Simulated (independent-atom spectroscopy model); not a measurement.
Model calculation of the specular X-ray reflectivity by Parratt recursion with Névot-Croce roughness and Henke factors; no beam divergence or background; θ is the grazing angle of incidence, not 2θ. Photon energy 10000 eV (λ = 1.2398 Å).

Question: A film of SnO₂ lies on SrTiO₃ (density 5.12 g/cm³, roughness 0.19 nm). What thickness, density and surface roughness give this curve?

| θ (°) | log₁₀ R |
| --- | --- |
| 0.1 | -0.02 |
| 0.15 | -0.03 |
| 0.2 | -0.05 |
| 0.25 | -0.12 |
| 0.3 | -0.54 |
| 0.35 | -1.27 |
| 0.4 | -1.70 |
| 0.45 | -1.73 |
| 0.5 | -1.95 |
| 0.55 | -2.35 |
| 0.6 | -2.59 |
| 0.65 | -2.55 |
| 0.7 | -2.60 |
| 0.75 | -2.84 |
| 0.8 | -3.16 |
| 0.85 | -3.21 |
| 0.9 | -3.13 |
| 0.95 | -3.20 |
| 1 | -3.43 |
| 1.05 | -3.69 |
| 1.1 | -3.67 |
| 1.15 | -3.58 |
| 1.2 | -3.65 |
| 1.25 | -3.87 |
| 1.3 | -4.10 |
| 1.35 | -4.05 |
| 1.4 | -3.96 |
| 1.45 | -4.01 |
| 1.5 | -4.23 |
| 1.55 | -4.44 |
| 1.6 | -4.38 |
| 1.65 | -4.28 |
| 1.7 | -4.33 |
| 1.75 | -4.54 |
| 1.8 | -4.74 |
| 1.85 | -4.67 |
| 1.9 | -4.57 |
| 1.95 | -4.61 |
| 2 | -4.81 |
| 2.05 | -5.01 |
| 2.1 | -4.95 |
| 2.15 | -4.83 |
| 2.2 | -4.87 |
| 2.25 | -5.06 |
| 2.3 | -5.26 |
| 2.35 | -5.20 |
| 2.4 | -5.08 |
| 2.45 | -5.10 |
| 2.5 | -5.29 |
| 2.55 | -5.49 |
| 2.6 | -5.44 |
| 2.65 | -5.31 |
| 2.7 | -5.33 |
| 2.75 | -5.50 |
| 2.8 | -5.70 |
| 2.85 | -5.67 |
| 2.9 | -5.54 |
| 2.95 | -5.54 |
| 3 | -5.70 |
| 3.05 | -5.91 |

Answer: The curve was made with thickness 14 nm, density 6.5 g/cm³ and roughness 0.18 nm. In a fit the fringe spacing fixes the thickness, the fringe contrast, and the critical angle where the film's is the higher one, the density, and the decay at high angle the roughness. Three successive clear minima on this grid, from 2.3° to 2.8°, give λ/(2Δsin θ) ≈ 14 nm without a refraction correction.
